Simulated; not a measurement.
## Property card for Ti$_{3}$AlN

Ti$_{3}$AlN (anti-perovskite, space group No. 221), a = 4.0858 Å, b = 4.0858 Å, c = 4.0858 Å, α = 90.00°, β = 90.00°, γ = 90.00°.

Space group Pm-3m (No. 221), anti-perovskite; conventional cell a = b = c = 4.086 Å, α = β = γ = 90.00°.

Method: plane-wave PAW PBEsol. Structure relaxed to zero pressure with the same functional. Other levels are named where they apply.

**Cell and energy**

```json
{
 "volume_per_atom": "13.64 Å³",
 "density": "4.49 g/cm³",
 "Formation energy from the elements (no fitted shifts)": "-1.03 eV/atom"
}
```

**Electronic structure**

```json
{
  "electronic_character": "metallic (no gap)",
  "Density of states at the Fermi level": "0.65 states/eV per atom (mean over ±0.08 eV)"
}
```

**Mechanics**

```json
{
 "Bulk modulus (Birch–Murnaghan fit)": "174 GPa",
 "Pressure derivative B′": "4.1",
 "Elastic constants (relaxed ions, GPa)": "C11 = 231, C12 = 146, C44 = 60.0",
 "mechanical_stability": "stable (all eigenvalues of C positive)",
 "hill_bulk_and_shear_moduli": "174 and 52.2 GPa",
 "Young's modulus": "142 GPa",
 "Poisson's ratio": "0.36",
 "debye_temperature_from_the_elastic_constants": "478 K"
}
```

**Phonons**

```json
{
  "highest_zone_centre_frequency": "659 cm⁻¹",
  "zone_centre_stability": "no imaginary mode at Γ"
}
```

The first step of the workflow began from a Materials Project structure, measured or hypothetical; the Crystallography Open Database copy checked does not list it. Its standing as an ambient phase is unchecked. Symmetry was held in the PBEsol relaxation. No spin polarisation was allowed. As this level gives no gap, shear constants depend on the k-mesh and smearing (Fermi–Dirac, 0.1 eV here). As this level gives no gap, phonon frequencies hold no LO–TO term and depend on the k-mesh and smearing (Fermi–Dirac, 0.1 eV here). The references are the lowest solids computed at this level, not always the standard phases (solids in place of the gases).

Potentials: the later of the program's two PAW sets.
